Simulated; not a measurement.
Values for one crystal, relaxed and computed with r²SCAN in a plane-wave PAW code; other levels are named.

```yaml
volume_per_atom: 10.51 Å³
band_gap: 3.02 eV (smallest direct gap 3.05 eV)
Pressure derivative B′: 3.1
Bulk modulus (Birch–Murnaghan fit): 1780 kbar
Formation energy from the elements (no fitted shifts): -2.06 eV/atom
hole_effective_mass: 3.1, 3.7, 4.7 mₑ (principal values)
valence_band_maximum: on the M2–D line, 19 % of the way from M2 (k = 0.448, 0.458, -0.500)
```

Task: Pick the material that matches.
A) GaN, rock salt
B) SmOF, R-3m (Sm on 6c, O on 6c, F on 6c)
C) TeO2, P4_12_12 (Te on 4a, O on 8b)
D) Ga2O3, C2/m (Pearson symbol mS20)

Result: D, Ga2O3, C2/m (Pearson symbol mS20)

The cell was relaxed with r²SCAN under the symmetry of its start. The references are the lowest solids computed at this level, not always the standard phases (solids in place of the gases). Scalar-relativistic: spin–orbit coupling is off unless named, which matters more the heavier the elements.

Potentials: the later of the program's two PAW sets.
